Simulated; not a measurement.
SiRu (CsCl type), relaxed and computed with several functionals (plane waves, PAW).

```json
[
 {"functional": "PBEsol", "a (Å)": "___", "ΔH_f (eV/atom)": "___", "B₀ by P(V) fit (GPa)": "___"},
 {"functional": "r²SCAN", "a (Å)": "2.914", "ΔH_f (eV/atom)": "-0.65", "B₀ by P(V) fit (GPa)": "281"},
 {"functional": "LDA", "a (Å)": "2.893", "ΔH_f (eV/atom)": "-0.71", "B₀ by P(V) fit (GPa)": "288"}
]
```

**Question.** Complete the blanks.

**Answer.** 
- PBEsol, a (Å): 2.910
- PBEsol, ΔH_f (eV/atom): -0.72
- PBEsol, B₀ by P(V) fit (GPa): 277

Standing as an ambient phase not checked: SiRu, CsCl type. All cells were relaxed under the symmetry of their starts (and spin orders); stability against distortions was not tested throughout. Named crystals with no word on spin ran without spin polarisation. Scalar-relativistic: spin–orbit coupling is off unless named, which matters more the heavier the elements.

Potentials: the earlier of the program's two PAW sets. The files were generated under PBE; for other functionals the program regenerates the frozen cores, and for LDA and PBEsol the local potential too.

The program is a plane-wave DFT code.

Formation energies count from the lowest solids of the elements computed at the same level, not from gases.
